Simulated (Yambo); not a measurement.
# Optical response of SnF4

```
SnF4
1.0
   -2.06795     2.06795     4.04558
    2.06795    -2.06795     4.04558
    2.06795     2.06795    -4.04558
F Sn
4 1
Direct
  0.76484   0.76484   0.00000
  0.23516   0.23516   0.00000
  0.50000   0.00000   0.50000
  0.00000   0.50000   0.50000
  0.00000   0.00000   0.00000
```

Yambo, RPA with local fields on PBEsol bands; 6×6×6 mesh, 116 bands, 3 Ry local-field block, 0.2 eV broadening; field along z.

```
E (eV)  Im ε  Re ε  Im ε, independent particles
------  ----  ----  ---------------------------
0.0     0.00  2.42                         0.00
0.4     0.00  2.43                         0.00
0.8     0.00  2.43                         0.01
1.1     0.01  2.45                         0.01
1.5     0.01  2.46                         0.02
1.9     0.01  2.49                         0.03
2.2     0.02  2.52                         0.03
2.6     0.03  2.56                         0.04
3.0     0.04  2.61                         0.06
3.4     0.05  2.69                         0.09
3.8     0.10  2.81                         0.17
4.1     0.23  2.93                         0.40
4.5     0.38  3.04                         0.72
4.9     0.83  2.86                         1.48
5.2     0.64  2.73                         1.18
5.6     0.88  2.74                         1.68
6.0     0.70  2.65                         1.50
6.4     0.90  2.67                         2.19
6.8     0.82  2.64                         2.27
7.1     1.13  2.77                         2.86
7.5     1.21  2.43                         2.37
7.9     1.05  2.58                         2.49
8.2     1.38  2.53                         2.24
8.6     1.34  2.49                         2.09
9.0     1.71  2.30                         1.62
9.4     1.73  2.08                         1.52
9.8     1.34  1.77                         1.16
10.1    1.61  1.87                         1.18
10.5    1.56  1.41                         1.02
10.9    0.87  1.46                         0.70
11.2    0.88  1.98                         0.94
11.6    1.12  2.22                         1.36
12.0    1.62  2.41                         1.91
12.4    2.12  1.94                         2.18
12.8    2.40  1.45                         1.71
13.1    2.06  0.68                         1.13
13.5    1.56  0.40                         0.76
13.9    0.91  0.32                         0.48
14.2    0.56  0.68                         0.40
14.6    0.45  1.00                         0.39
15.0    0.45  1.22                         0.44
15.4    0.50  1.42                         0.52
15.8    0.58  1.52                         0.62
16.1    0.70  1.67                         0.74
16.5    0.89  1.76                         1.08
16.9    1.11  1.69                         1.39
17.2    1.16  1.59                         1.48
17.6    1.29  1.73                         1.66
18.0    1.56  1.38                         1.88
18.4    1.53  1.33                         1.76
18.8    1.59  1.04                         1.67
19.1    1.60  0.77                         1.55
19.5    1.27  0.47                         1.11
19.9    0.99  0.62                         0.94
```

Peak heights and small wiggles depend on the k mesh. Convergence of the RPA response with its 6×6×6 mesh was not tested. No excitonic effects at this level.

Spin-orbit coupling is included.

Geometry relaxed with PBE+D3(BJ).
